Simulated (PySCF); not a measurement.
## C5H4F2 (SMILES FC1=C(F)CC=C1): properties at several levels of theory

```json
[
 {"quantity": "dipole moment", "value": "2.64 D", "level": "CAM-B3LYP/def2-TZVP, PySCF", "conditions": "[1]"},
 {"quantity": "dipole moment", "value": "2.28 D", "level": "PBE/def2-TZVP, PySCF", "conditions": "[1]"},
 {"quantity": "highest occupied level", "value": "-7.73 eV", "level": "CAM-B3LYP/def2-TZVP, PySCF", "conditions": "[1]"},
 {"quantity": "highest occupied level", "value": "-5.27 eV", "level": "PBE/def2-TZVP, PySCF", "conditions": "[1]"},
 {"quantity": "mean static polarisability", "value": "54.7 bohr³", "level": "CAM-B3LYP/def2-TZVP, PySCF", "conditions": "[1]"},
 {"quantity": "mean static polarisability", "value": "56.7 bohr³", "level": "PBE/def2-TZVP, PySCF", "conditions": "[1]"},
 {"quantity": "orbital gap", "value": "8.04 eV", "level": "CAM-B3LYP/def2-TZVP, PySCF", "conditions": "[1]"},
 {"quantity": "orbital gap", "value": "3.58 eV", "level": "PBE/def2-TZVP, PySCF", "conditions": "[1]"}
]
```

[1] gas phase, geometry B3LYP-D3(BJ)/def2-SVP.

Levels differ between rows, so values are not all on one footing.
